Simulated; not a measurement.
## AuRh2 as a free-standing sheet: computed properties

AuRh$_{2}$:
```xyz
3
Lattice="4.5139 0.0000 0.0000 -2.2570 3.9092 0.0000 0.0000 0.0000 26.0000" Properties=species:S:1:pos:R:3 pbc="T T F"
Au     0.0000     0.0000    13.0000
Rh     0.0000     2.6061    13.0000
Rh     2.2570     1.3031    13.0000
```
The run is spin-polarised; directions of the spins, atom by atom: 0 ↑ ↑.
The layer is periodic in x and y and isolated along z.

Method: DFT-r²SCAN+D4 with PAW potentials. Lattice and atoms are relaxed at this level; other levels are named.

### Structure

```
Property                                     Value
-------------------------------------  -----------
In-plane lattice                       a = 4.514 Å
Distance between the outermost nuclei       0.00 Å
```

### Electronic structure

```
Item                    Result
--------------------  --------
Electronic character  metallic
Work function          5.64 eV
```

### Magnetism

```
Item                       Value
--------------  ----------------
Magnetic order     ferromagnetic
Net moment      0.73 μB per atom
```

Space group P6/mmm. The layer was typed in or built on a layer type; whether it exists free-standing was not checked. It is flat by the symmetry kept. The r²SCAN+D4 relaxation kept the symmetry of its start; whether a distortion lowers the energy is not shown. Spin order of the final state: ferromagnetic, not a proven ground state. A start with the two Rh moments opposed lost its moments and ended higher in energy. Other orbital occupations within this spin state were not tried. The pairwise dispersion correction was not fitted to metals. Scalar-relativistic: spin–orbit coupling is off unless named, which matters more the heavier the elements.

Potentials: the later of the program's two PAW sets.
